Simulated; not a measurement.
Input:

Input:
```yaml
crystal:
  lattice:
    - [2.2716021899, 1.3115101358, 3.9600837873]
    - [-2.2716021899, 1.3115101358, 3.9600837873]
    - [0.0, -2.6230202717, 3.9600837873]
  atoms:
    - { symbol: Bi, position: [0.237, 0.237, 0.237] }
    - { symbol: Bi, position: [0.763, 0.763, 0.763] }
kpoints:
  mp_grid: { grid: [9, 9, 9] }
basis: { xc_grid: 2 }
hamiltonian:
  xc: pbe
  dispersion: d3bj
  pseudopotentials: { kind: paw }
scf:
  occupations: { method: gaussian, width: 0.1 }
relax:
  f_tol: 0.02
  max_steps: 150
  cell: {}
output: { eigenvalues: true }
```

Output (shortened):

```
Pseudopotential: Bi, paw, valence charge 15
Functional definition: PBE
Crystal: 2 atoms, lattice volume = 70.788 Å³
Basis set: ecut = 420 eV, 1381 PW (Γ), exchange–correlation on 64×64×64 points (8 copies of the dense FFT grid, shifted against one another)
Bands: 19, of which v1, the nominal top of the filled ones, is band 15 counted from 1 (14 counted from 0)
Symmetry: 12 space group operations
Space group: R-3m (ITA 166), of the structure as read, at distance tolerance 4.1e-5 Å
k-points: 85 of 729
SCF iter   1: F=—  HF=-24793.999508 eV  |F-HF|=—  |Δ(HF+E_count)|=         —  Δρ=1.30e-3  dr2=9.90e-4  ethr=1.77e-3  ⟨swp⟩=6.0  Hψ=7821  notcnv=0
preconditioner: auto → Kerker (q_TF=auto, 2.365 Å⁻¹)
SCF iter   2: F=—  HF=-24793.998875 eV  |F-HF|=—  |Δ(HF+E_count)|=   6.32e-4  Δρ=8.08e-4  dr2=3.56e-4  ethr=3.30e-6  ⟨swp⟩=2.4  Hψ=3624  notcnv=0
SCF iter   3: F=—  HF=-24793.999027 eV  |F-HF|=—  |Δ(HF+E_count)|=   1.52e-4  Δρ=2.72e-4  dr2=4.51e-5  ethr=1.19e-6  ⟨swp⟩=2.0  Hψ=2891  notcnv=0
SCF iter   4: F=—  HF=-24793.999052 eV  |F-HF|=—  |Δ(HF+E_count)|=   2.49e-5  Δρ=1.21e-4  dr2=1.32e-5  ethr=1.50e-7  ⟨swp⟩=2.0  Hψ=2894  notcnv=0
SCF iter   5: F=—  HF=-24793.999055 eV  |F-HF|=—  |Δ(HF+E_count)|=   2.76e-6  Δρ=3.60e-5  dr2=1.34e-6  ethr=4.42e-8  ⟨swp⟩=2.9  Hψ=2891  notcnv=0
SCF iter   6: F=-24793.999055 eV  HF=-24793.999055 eV  |F-HF|=2.39e-8  |Δ(HF+E_count)|=   7.85e-8  Δρ=9.29e-6  dr2=8.29e-8  ethr=3.33e-10  ⟨swp⟩=4.3  Hψ=7621  notcnv=0
SCF 1 converged in 6 iterations: F = -24793.999055 eV  dr2 = 8.29e-8
relax step   1: F+E_penalty+E_count = -24793.99905511 eV  Δ(F+E_penalty+E_count) = +0.000e0 eV  max|allowed force component| = 1.171e-1 eV/Å  Δτ_max = 0.0000 Å  P = -1.052 GPa  Ω = 70.788 Å³  (6 SCF iters, dr2 threshold 1.00e-7 eV, accepted)
Crystal: 2 atoms, lattice volume = 68.646 Å³
Basis set: ecut = 420 eV, 1333 PW (Γ), exchange–correlation on 64×64×64 points (8 copies of the dense FFT grid, shifted against one another)
iter 1 solved again at ethr=2.28e-6 eV; its pass at ethr=3.10e-3 eV (dr2=6.85e-4 eV) is discarded
SCF iter   1: F=—  HF=-24794.002405 eV  |F-HF|=—  |Δ(HF+E_count)|=         —  Δρ=8.86e-4  dr2=5.93e-4  ethr=2.28e-6  ⟨swp⟩=3.0  Hψ=11250  notcnv=0
preconditioner: auto → none
SCF iter   2: F=—  HF=-24794.002319 eV  |F-HF|=—  |Δ(HF+E_count)|=   8.52e-5  Δρ=4.46e-4  dr2=1.09e-4  ethr=1.98e-6  ⟨swp⟩=2.8  Hψ=2813  notcnv=0
SCF iter   3: F=—  HF=-24794.002332 eV  |F-HF|=—  |Δ(HF+E_count)|=   1.29e-5  Δρ=1.20e-4  dr2=1.61e-5  ethr=3.63e-7  ⟨swp⟩=2.6  Hψ=2943  notcnv=0
iter 4 did not close the SCF: its close was put off for the readings that it lacked (scf_convergence_deferred on its scf_iter line)
SCF iter   4: F=-24794.002328 eV  HF=-24794.002328 eV  |F-HF|=8.30e-8  |Δ(HF+E_count)|=   3.97e-6  Δρ=2.30e-5  dr2=1.70e-7  ethr=5.38e-8  ⟨swp⟩=2.0  Hψ=2891  notcnv=0
iter 5 did not close the SCF: its close was put off for the readings that it lacked (scf_convergence_deferred on its scf_iter line)
SCF iter   5: F=-24794.002328 eV  HF=-24794.002328 eV  |F-HF|=6.55e-11  |Δ(HF+E_count)|=   1.05e-7  Δρ=4.41e-6  dr2=9.56e-9  ethr=5.68e-10  ⟨swp⟩=2.9  Hψ=2841  notcnv=0
SCF iter   6: F=-24794.002328 eV  HF=-24794.002328 eV  |F-HF|=1.46e-10  |Δ(HF+E_count)|=   3.76e-9  Δρ=6.23e-7  dr2=1.48e-10  ethr=3.19e-11  ⟨swp⟩=2.0  Hψ=5257  notcnv=0
SCF 2 converged in 6 iterations: F = -24794.002328 eV  dr2 = 1.48e-10
relax step   2: F+E_penalty+E_count = -24794.00232833 eV  Δ(F+E_penalty+E_count) = -3.273e-3 eV  max|allowed force component| = 1.537e-1 eV/Å  Δτ_max = 0.0170 Å  P = +0.722 GPa  Ω = 68.646 Å³  energy of the carried Pulay correction = +3.964e-4 eV  (6 SCF …
Crystal: 2 atoms, lattice volume = 69.457 Å³
iter 1 solved again at ethr=7.39e-7 eV; its pass at ethr=3.10e-3 eV (dr2=2.22e-4 eV) is discarded
SCF iter   1: F=—  HF=-24794.005500 eV  |F-HF|=—  |Δ(HF+E_count)|=         —  Δρ=4.43e-4  dr2=1.36e-4  ethr=7.39e-7  ⟨swp⟩=3.1  Hψ=10551  notcnv=0
preconditioner: auto → none
SCF iter   2: F=—  HF=-24794.005510 eV  |F-HF|=—  |Δ(HF+E_count)|=   1.03e-5  Δρ=2.21e-4  dr2=2.51e-5  ethr=4.53e-7  ⟨swp⟩=2.1  Hψ=2873  notcnv=0
SCF iter   3: F=—  HF=-24794.005512 eV  |F-HF|=—  |Δ(HF+E_count)|=   1.43e-6  Δρ=5.70e-5  dr2=3.43e-6  ethr=8.38e-8  ⟨swp⟩=3.0  Hψ=3014  notcnv=0
iter 4 did not close the SCF: its close was put off for the readings that it lacked (scf_convergence_deferred on its scf_iter line)
SCF iter   4: F=-24794.005511 eV  HF=-24794.005511 eV  |F-HF|=1.88e-8  |Δ(HF+E_count)|=   7.89e-7  Δρ=1.15e-5  dr2=4.12e-8  ethr=1.14e-8  ⟨swp⟩=2.0  Hψ=2891  notcnv=0
iter 5 did not close the SCF: its close was put off for the readings that it lacked (scf_convergence_deferred on its scf_iter line)
SCF iter   5: F=-24794.005511 eV  HF=-24794.005511 eV  |F-HF|=1.15e-9  |Δ(HF+E_count)|=   2.41e-8  Δρ=2.65e-6  dr2=2.65e-9  ethr=1.37e-10  ⟨swp⟩=3.0  Hψ=2892  notcnv=0
SCF iter   6: F=-24794.005511 eV  HF=-24794.005511 eV  |F-HF|=1.09e-11  |Δ(HF+E_count)|=   1.63e-9  Δρ=2.14e-7  dr2=1.80e-11  ethr=8.83e-12  ⟨swp⟩=1.4  Hψ=4901  notcnv=0
SCF 3 converged in 6 iterations: F = -24794.005511 eV  dr2 = 1.80e-11
relax step   3: F+E_penalty+E_count = -24794.00551100 eV  Δ(F+E_penalty+E_count) = -3.183e-3 eV  max|allowed force component| = 2.479e-2 eV/Å  Δτ_max = 0.0098 Å  P = -0.064 GPa  Ω = 69.457 Å³  energy of the carried Pulay correction = +2.449e-4 eV  (6 SCF …
Crystal: 2 atoms, lattice volume = 69.054 Å³
iter 1 solved again at ethr=1.68e-7 eV; its pass at ethr=3.10e-3 eV (dr2=5.05e-5 eV) is discarded
SCF iter   1: F=—  HF=-24794.005666 eV  |F-HF|=—  |Δ(HF+E_count)|=         —  Δρ=3.59e-4  dr2=6.09e-5  ethr=1.68e-7  ⟨swp⟩=3.9  Hψ=11027  notcnv=0
preconditioner: auto → Kerker (q_TF=auto, 2.374 Å⁻¹)
SCF iter   2: F=—  HF=-24794.005662 eV  |F-HF|=—  |Δ(HF+E_count)|=   3.21e-6  Δρ=2.17e-4  dr2=2.17e-5  ethr=1.68e-7  ⟨swp⟩=1.0  Hψ=1626  notcnv=0
SCF iter   3: F=—  HF=-24794.005663 eV  |F-HF|=—  |Δ(HF+E_count)|=   4.59e-7  Δρ=3.04e-5  dr2=7.76e-7  ethr=7.25e-8  ⟨swp⟩=2.6  Hψ=2925  notcnv=0
SCF iter   4: F=—  HF=-24794.005663 eV  |F-HF|=—  |Δ(HF+E_count)|=   9.12e-8  Δρ=8.77e-6  dr2=7.44e-8  ethr=2.59e-9  ⟨swp⟩=3.0  Hψ=2935  notcnv=0
SCF iter   5: F=-24794.005663 eV  HF=-24794.005663 eV  |F-HF|=8.08e-10  |Δ(HF+E_count)|=   2.89e-9  Δρ=1.86e-6  dr2=4.52e-9  ethr=2.08e-10  ⟨swp⟩=6.2  Hψ=7479  notcnv=0
SCF 4 converged in 5 iterations: F = -24794.005663 eV  dr2 = 4.52e-9
relax step   4: F+E_penalty+E_count = -24794.00566302 eV  Δ(F+E_penalty+E_count) = -1.520e-4 eV  max|allowed force component| = 3.012e-2 eV/Å  Δτ_max = 0.0107 Å  P = +0.030 GPa  Ω = 69.054 Å³  energy of the carried Pulay correction = +3.198e-4 eV  (5 SCF …
Crystal: 2 atoms, lattice volume = 69.184 Å³
iter 1 solved again at ethr=8.33e-8 eV; its pass at ethr=3.10e-3 eV (dr2=2.50e-5 eV) is discarded
SCF iter   1: F=—  HF=-24794.005920 eV  |F-HF|=—  |Δ(HF+E_count)|=         —  Δρ=1.30e-4  dr2=1.05e-5  ethr=8.33e-8  ⟨swp⟩=3.0  Hψ=10675  notcnv=0
preconditioner: auto → Kerker (q_TF=auto, 2.374 Å⁻¹)
SCF iter   2: F=—  HF=-24794.005921 eV  |F-HF|=—  |Δ(HF+E_count)|=   7.26e-7  Δρ=8.12e-5  dr2=4.16e-6  ethr=3.49e-8  ⟨swp⟩=1.0  Hψ=1615  notcnv=0
SCF iter   3: F=—  HF=-24794.005921 eV  |F-HF|=—  |Δ(HF+E_count)|=   2.12e-8  Δρ=1.13e-5  dr2=1.20e-7  ethr=1.39e-8  ⟨swp⟩=2.7  Hψ=2554  notcnv=0
SCF iter   4: F=-24794.005921 eV  HF=-24794.005921 eV  |F-HF|=5.72e-9  |Δ(HF+E_count)|=   3.19e-8  Δρ=4.63e-6  dr2=1.73e-8  ethr=1.89e-10  ⟨swp⟩=6.3  Hψ=7693  notcnv=0
SCF 5 converged in 4 iterations: F = -24794.005921 eV  dr2 = 1.73e-8
relax step   5: F+E_penalty+E_count = -24794.00592095 eV  Δ(F+E_penalty+E_count) = -2.579e-4 eV  max|allowed force component| = 2.696e-3 eV/Å  Δτ_max = 0.0040 Å  P = -0.007 GPa  Ω = 69.184 Å³  energy of the carried Pulay correction = +2.955e-4 eV  (4 SCF …
Crystal: 2 atoms, lattice volume = 69.184 Å³
iter 1 solved again at ethr=1.92e-7 eV; its pass at ethr=3.10e-3 eV (dr2=5.76e-5 eV) is discarded
SCF iter   1: F=—  HF=-24794.005623 eV  |F-HF|=—  |Δ(HF+E_count)|=         —  Δρ=3.42e-5  dr2=1.68e-7  ethr=1.92e-7  ⟨swp⟩=3.8  Hψ=12600  notcnv=0
preconditioner: auto → Kerker (q_TF=auto, 2.374 Å⁻¹)
SCF iter   2: F=—  HF=-24794.005613 eV  |F-HF|=—  |Δ(HF+E_count)|=   1.04e-5  Δρ=1.79e-5  dr2=4.79e-8  ethr=5.62e-10  ⟨swp⟩=2.3  Hψ=2896  notcnv=0
SCF iter   3: F=—  HF=-24794.005613 eV  |F-HF|=—  |Δ(HF+E_count)|=   3.55e-8  Δρ=2.21e-6  dr2=3.24e-9  ethr=1.60e-10  ⟨swp⟩=3.0  Hψ=2948  notcnv=0
SCF iter   4: F=—  HF=-24794.005613 eV  |F-HF|=—  |Δ(HF+E_count)|=  9.64e-10  Δρ=6.98e-7  dr2=7.67e-10  ethr=1.08e-11  ⟨swp⟩=2.0  Hψ=1830  notcnv=0
SCF iter   5: F=—  HF=-24794.005613 eV  |F-HF|=—  |Δ(HF+E_count)|=  1.71e-10  Δρ=1.75e-7  dr2=3.52e-11  ethr=2.56e-12  ⟨swp⟩=2.0  Hψ=2035  notcnv=0
SCF iter   6: F=-24794.005613 eV  HF=-24794.005613 eV  |F-HF|=1.46e-11  |Δ(HF+E_count)|=    0.00e0  Δρ=5.48e-8  dr2=4.24e-12  ethr=1.00e-12  ⟨swp⟩=6.2  Hψ=7687  notcnv=0
SCF 6 converged in 6 iterations: F = -24794.005613 eV  dr2 = 4.24e-12
relax step   6: F+E_penalty+E_count = -24794.00561274 eV  Δ(F+E_penalty+E_count) = +3.082e-4 eV  max|allowed force component| = 2.690e-3 eV/Å  Δτ_max = 0.0000 Å  P = -0.006 GPa  Ω = 69.184 Å³  stress off target by 4.39e-2 GPa  SCF on the basis re-selected at …
basis re-selected at this cell: Δ(F+E_penalty+E_count) = +3.082e-4 eV, ΔP = +0.002 GPa vs the last step
the relaxation is at rest under the 12 symmetry operations that the run kept from its start: a minimum is not shown …
SCF converged after 6 iterations
Free energy (F): -24794.005613 eV
Harris-Foulkes:  -24794.005613 eV  (|F-HF|=1.46e-11)
Internal energy: -24794.004492 eV  (E = F + TS)
E sigma→0 (E₀):  -24794.005052 eV
Entropy (-TS):   -0.001121 eV (-0.560 meV/atom)
Fermi energy:    9.947413 eV
--- Per-component energies (eV) ---
  E_band       = -210.906412
  E_kinetic    = 605.212912
  E_local      = -3078.832640  (includes V_loc(G=0)·N_el)
  E_nonlocal   = 1118.975841
  E_hartree    = 1002.167436
  E_xc         = -302.500019
  E_vxc        = -288.464903  (∫ρ·V_xc dr)
  E_paw        = -21326.415305  (= ΣΔE_a)
  E_vpaw       = -572.131624  (= ΣTr[D̂ρ^β])
  E_aug_tail   = -0.000877  (compensation charges beyond the density's cutoff)
  E_ewald      = -2811.688344
  E_disp       = -0.923497  (pairwise vdW)
  E_smearing   = -0.001121  (= −TS)
  E_closure    = 0.000000  (closes the sum)
  Σ components = -24794.005613   (vs F -24794.005613, Δ=0.00e0)
  [band-id]    e_kinetic+e_local+e_nonlocal+2·e_hartree+e_vxc+e_vpaw+e_augmentation_tail = -210.906416   (vs E_band -210.906412, Δ=-4.90e-6)
--- Forces (eV/Å), atoms counted from 1 ---
  atom   1  Bi     0.00000000     0.00000000    -0.00269010
  atom   2  Bi     0.00000000     0.00000000     0.00269010
  max |Σ_I F_I| component: 2.31e-17 eV/Å
--- Stress (GPa, compression-positive) ---
        0.013572       0.000000       0.000000
        0.000000       0.013572       0.000000
        0.000000       0.000000      -0.043941
  P = ⅓ Tr σ = -0.0056 GPa (-0.056 kbar)
--- Band table (eV; the first three rows and the last of 85) ---
  k-point 0: bands = ["-12.9865", "-12.9865", "-12.8327", "-12.8327", "-12.8223", "-12.6450", "-12.6375", "-12.6375", "-12.5106", "-12.5106", "-3.1725", "2.5749", "8.4578", "8.7312", "8.7312", "12.7118", "13.0099", "13.0099", "15.4771"]
  k-point 1: bands = ["-12.9761", "-12.9744", "-12.8282", "-12.8259", "-12.8161", "-12.6507", "-12.6432", "-12.6418", "-12.5241", "-12.5218", "-3.0549", "2.2915", "8.5161", "8.7367", "8.7596", "12.3699", "12.5272", "12.6807", "15.0886"]
  k-point 2: bands = ["-12.9471", "-12.9395", "-12.8165", "-12.8066", "-12.7975", "-12.6690", "-12.6597", "-12.6524", "-12.5615", "-12.5526", "-2.7066", "1.5587", "8.6066", "8.7687", "8.8907", "11.3867", "11.8565", "11.9664", "15.1037"]
  k-point 84: bands = ["-12.8788", "-12.8757", "-12.7894", "-12.7856", "-12.7722", "-12.6908", "-12.6754", "-12.6737", "-12.6315", "-12.6308", "-1.6784", "-0.1126", "7.7151", "8.9593", "9.2373", "10.7378", "11.0856", "12.3657", "16.7693"]
--- Relaxed structure (5 steps of the walk, 5 accepted, 1 SCFs on fresh bases) ---
  F+E_penalty+E_count = -24794.00561274 eV   max|allowed force component| = 2.690e-3 eV/Å   (the final SCF, on the basis selected at the relaxed cell)
  cell:  # Å, volume = 69.1845 Å³
    - [2.2660564219951214, 1.308308285221395, 3.8893452868797005]
    - [-2.2660564219951214, 1.308308285221395, 3.8893452868797005]
    - [0.0, -2.616616570491896, 3.8893452868631817]
  atoms:
    - { symbol: Bi, position: [0.2369496048596107, 0.2369496048596107, 0.23694960485961075] }
    - { symbol: Bi, position: [0.7630503951403892, 0.7630503951403892, 0.7630503951403892] }
```

Cost: about 40 core-seconds (a rough figure) on shared cores.

Symmetry was held in the PBE+D3(BJ) relaxation. The pairwise dispersion correction was not fitted to metals. Scalar-relativistic: spin–orbit coupling is off unless named, which matters more the heavier the elements.

Potentials: the later of the program's two PAW sets.

The program is a plane-wave DFT code.
